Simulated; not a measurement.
## antiNiAs-structured CmBi

The computed numbers are results of PBE, scalar-relativistic (collinear spin) in a plane-wave PAW code at 420 eV, 8×8×6 k-mesh, Gaussian smearing of 0.05 eV. The datasets are the program's generated set soft_2.

```
Cm Bi
1.0
     4.49684    0.00000    0.00000
    -2.24842    3.89438    0.00000
     0.00000    0.00000    7.75079
Cm Bi
2 2
Direct
  0.33333 0.66667 0.25000
  0.66667 0.33333 0.75000
  0.00000 0.00000 0.00000
  0.00000 0.00000 0.50000
```

This is a trial structure: such lanthanide and actinide compounds mostly take the rock-salt structure.

The geometry is fixed. Moments are started on Cm in several ways. Signs follow the order of those atoms. q is the propagation vector of an order in a doubled cell, in units of this cell's reciprocal vectors; doubled cells take an equivalent mesh or are counted from a ferromagnetic run in the same cell, unless said otherwise. Energies count from the first row, the state in which the cell was relaxed.

The starts:
- ferromagnetic
- no spin polarisation
- antiferromagnetic in the cell, signs +-
- antiparallel, q = (0, 0, 1/2), signs ++--
- antiparallel, q = (0, 1/2, 0), signs ++--

(1) Which start ends lowest?

Answer:

(1) Lowest: ferromagnetic.

```tsv
start	largest typed moment (μB)	ΔE (meV/atom)	gap on the mesh (eV)	P (GPa)	final spin moments (μB)
ferromagnetic	7.47	0.0	metal	0.0	Cm 6.79; Bi -0.08
no spin polarisation	0.00	2608.6	metal	-3.2	none
antiferromagnetic in the cell, signs +-	7.00	4.0	metal	0.1	Cm 6.79, -6.79
antiparallel, q = (0, 0, 1/2), signs ++--	7.00	7.1	metal	0.1	Cm 6.78, -6.78
antiparallel, q = (0, 1/2, 0), signs ++--	7.00	5.9	metal	0.0	Cm 6.80, -6.80
```

The program noted a lower state or an instability beside: antiferromagnetic in the cell, signs +-; antiparallel, q = (0, 0, 1/2), signs ++--; antiparallel, q = (0, 1/2, 0), signs ++--. The lower rows of the table may be what it saw.

The row without spin polarisation prices the pairing of the open shell's electrons, not a magnetic ordering energy.

Only orders that fit these small cells were tried, so the real crystal's order may be another.

Hund's first rule gives Cm³⁺ with 7 f electrons 7 unpaired spins, a spin moment of 7 μB; the run has 6.79 μB on Cm (atomic spheres) and 7.23 f electrons on orthogonalised orbitals. The moment is close to the ion's, so in this run the shell is localised and nearly fully polarised.

Semilocal functionals without a Hubbard U often give a metal, as here, for f-electron compounds that are insulators. Scalar-relativistic only: spin–orbit splittings of the heavy atoms' levels are missing. Site moments are of spin, integrated over atomic spheres.

The state of the open shells isn't shown to be the lowest.

Cost: 7 of the runs behind this (inputs of 4 to 8 atoms) took 29 s to 3.3 min of wall time each (median 98 s), on 2 threads (processor not recorded). Among them: PBE single point (5 runs, 4 to 8 atoms), 29 s to 3.3 min each; PBE fixed-volume relaxation (4 atoms), 98 s. This isn't a like-for-like benchmark. The program was a development build.
